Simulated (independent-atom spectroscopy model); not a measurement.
Electron backscattering and penetration of Ce₂Zn₃Cu₇

Material: Ce₂Zn₃Cu₇, density 8.052 g/cm³ (from a DFT-relaxed cell). Monte Carlo simulation with 6000 electron tracks, free-atom Dirac elastic cross sections and the Joy-Luo stopping power; no straggling, secondaries or channelling.

Beam tilt 70° from the normal.

```csv
beam (keV),backscatter coefficient,mean exit energy / beam energy,depth holding 99 % of tracks (nm),median deposition depth (nm),radius holding 90 % of exits (nm)
10,0.62,0.82,320,80,200
15,0.61,0.83,630,160,370
30,0.61,0.84,2000,520,1100
```

Run: 1.1 s of CPU time on 1 thread of Intel(R) Xeon(R) Processor @ 2.60GHz (shared host), peak memory 0.87 GiB.
